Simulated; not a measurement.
Ta₂F₂N:
```yaml
crystal:
  lattice:
    - [2.95569, 0.00000, 0.00000]
    - [-1.47785, 2.55971, 0.00000]
    - [0.00000, 0.00000, 38.00000]
  atoms:
    - { symbol: F, position: [0.00000, 0.00000, 0.42484] }
    - { symbol: Ta, position: [0.66667, 0.33333, 0.46422] }
    - { symbol: N, position: [0.00000, 0.00000, 0.50000] }
    - { symbol: Ta, position: [0.33333, 0.66667, 0.53578] }
    - { symbol: F, position: [0.00000, 0.00000, 0.57516] }
```
The layer is periodic in x and y and isolated along z.

Relaxed with PBE. Special points in fractions of this cell's reciprocal vectors: Γ (0.000, 0.000, 0.000); M (0.500, 0.000, 0.000); K (0.333, 0.333, 0.000).

Task: List the band energies nearest the Fermi level at these points for the unnamed program at the PBE level (PAW).

Result: In eV from the Fermi level; about four levels below and three above (degenerate sets whole), none deeper than 8.9 eV; points with the same levels are listed once.

| k | below | above |
|---|---|---|
| Γ | -3.37 -0.94 -0.94 -0.44 | 0.02 0.87 0.87 |
| M | -6.91 -6.13 -4.15 -1.17 | 0.93 2.08 2.11 |
| K | -7.48 -7.48 -7.05 -1.71 -1.71 | 0.97 1.56 1.56 |

Space group P-3m1 (M2XT2 MXene (hcp sites)-type). The layer was typed in or built on a layer type; whether it exists free-standing was not checked. Symmetry was held in the PBE relaxation; whether a distortion lowers the energy is not shown. The workflow began spin-polarised and lost its moments. Spin–orbit coupling is left out wherever it is not named.

Potentials: the later of the program's two PAW sets.
